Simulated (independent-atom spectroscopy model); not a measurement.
Calculated for a thin film: kinematic factor at the mean atomic weight, Rutherford cross section in the laboratory frame with L'Ecuyer screening, area = atoms × cross section. Energy loss, isotope splitting and nuclear resonances are left out, resolution is ideal, and atoms about as light as the ion give no peak. Conditions: 1 MeV ⁴He ions, scattering angle 150°.

Problem. Which composition gives this spectrum?

```
energy (keV)  relative intensity
         385                 6.0
         775                13.5
         843                74.3
         925               100.0
```

In this model the signal per atom, relative to the largest, is 0.00996 for the peak at 385, 0.135 for the peak at 775, 0.248 for the peak at 843, 1.00 for the peak at 925.

A. Sr₃NiIrO₆
B. Sr₂NiIrO₆
C. Sr₂Ni₂Ir₃O₁₂
D. Sr₂Ni₃Ir₂O₈

Solution. A. Assignments: 385 O, 775 Ni, 843 Sr, 925 Ir. Intensity over signal per atom gives O 6.0/0.00996 ≈ 600, Ni 13.5/0.135 ≈ 100, Sr 74.3/0.248 ≈ 300, Ir 100.0/1.00 ≈ 100, in the ratio 6 : 1 : 3 : 1.
